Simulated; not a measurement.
Ag:
```xyz
8
Lattice="5.1625 0.0000 0.0000 0.0000 5.1625 0.0000 0.0000 0.0000 5.1625" Properties=species:S:1:pos:R:3 pbc="T T T"
Ag     0.0000     0.0000     0.0000
Ag     2.5812     2.5812     2.5812
Ag     1.2906     0.0000     2.5812
Ag     3.8718     0.0000     2.5812
Ag     2.5812     1.2906     0.0000
Ag     2.5812     3.8718     0.0000
Ag     0.0000     2.5812     1.2906
Ag     0.0000     2.5812     3.8718
```

Relaxed with PBEsol. Special points in fractions of this cell's reciprocal vectors: Γ (0.000, 0.000, 0.000); X (0.000, 0.500, 0.000); M (0.500, 0.500, 0.000); R (0.500, 0.500, 0.500).

List the band energies nearest the Fermi level at these points for PBEsol with spin–orbit coupling (plane waves, PAW).

In eV from the Fermi level; about four levels below and three above (degenerate sets whole), none deeper than 8.9 eV; points with the same levels are listed once.

| k | below | above |
|---|---|---|
| Γ | -0.07 -0.07 -0.07 -0.07 | 1.07 1.07 1.07 1.07 |
| X | -2.51 -2.51 -2.51 -2.51 | 0.93 0.93 0.93 0.93 |
| M | -2.40 -2.40 -2.39 -2.39 | 1.30 1.30 2.72 2.72 |
| R | -1.07 -1.07 -1.07 -1.07 | 10.34 10.34 10.34 10.34 |

Space group Pm-3n (A15 (β-W type)). The start of the workflow was typed in or built on a structure type; neither database checked (COD, Materials Project) lists it. It is not the phase usual at ambient conditions (space group No. 225). The cell was relaxed with PBEsol under the symmetry of its start. At this level the phase is mechanically unstable. The run is not spin-polarised.

Potentials: the earlier of the program's two PAW sets. The files were generated under PBE; for other functionals the program regenerates the frozen cores, and for LDA and PBEsol the local potential too.
